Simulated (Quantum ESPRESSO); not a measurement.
```
AlRbH4
1.0
    9.34242     0.00000     0.00000
    0.00000     5.81072     0.00000
    0.00000     0.00000     7.56195
Rb Al H
4 4 16
Direct
  0.18130   0.25000   0.65968
  0.81870   0.75000   0.34032
  0.31870   0.75000   0.15968
  0.68130   0.25000   0.84032
  0.06181   0.25000   0.18635
  0.93819   0.75000   0.81365
  0.43819   0.75000   0.68635
  0.56181   0.25000   0.31365
  0.08012   0.02397   0.31168
  0.91988   0.97603   0.68832
  0.41988   0.97603   0.81168
  0.58012   0.02397   0.18832
  0.58012   0.47603   0.18832
  0.41988   0.52397   0.81168
  0.91988   0.52397   0.68832
  0.08012   0.47603   0.31168
  0.18882   0.25000   0.04001
  0.81118   0.75000   0.95999
  0.31118   0.75000   0.54001
  0.68882   0.25000   0.45999
  0.40263   0.25000   0.39926
  0.59737   0.75000   0.60074
  0.09737   0.75000   0.89926
  0.90263   0.25000   0.10074
```
The cell comes from the Materials Project (a computed structure). It is RbAlH4 in Pnma; whether this form has been observed was not checked. Stability against distortions was not tested.

A lattice sum over point charges, one formal value an element (Rb +1, Al +3, H -1), with no Sternheimer factor, costs far less than a self-consistent run. Taken along the main axis of each site's self-consistent tensor, it gives:

```tsv
site	V along that axis, point charges (a.u.)
Rb (atoms 1, 2, 3, 4)	0.007
Al (atoms 5, 6, 7, 8)	-0.009
H1 (atoms 9, 10, 11, 12, 13, 14, …)	0.174
H2 (atoms 17, 18, 19, 20)	0.178
H3 (atoms 21, 22, 23, 24)	0.187
```

Q: How do the values of the PAW reconstruction of the field gradient on a scalar-relativistic PBE ground state (a modified build of Quantum ESPRESSO, JTH datasets) compare?

A: 
```json
[
 {"site": "Rb", "Vzz, PAW (a.u.)": "0.123", "PAW over point charges": "17"},
 {"site": "Al", "Vzz, PAW (a.u.)": "-0.055", "PAW over point charges": "6.3"},
 {"site": "H1", "Vzz, PAW (a.u.)": "0.089", "PAW over point charges": "0.5"},
 {"site": "H2", "Vzz, PAW (a.u.)": "0.095", "PAW over point charges": "0.5"},
 {"site": "H3", "Vzz, PAW (a.u.)": "0.100", "PAW over point charges": "0.5"}
]
```
  Cores are frozen. Against all-electron runs on small test molecules, this scheme's |Vzz| missed by −7 % on Al, −3 to +1 % on H. Rb had no test against all-electron runs.
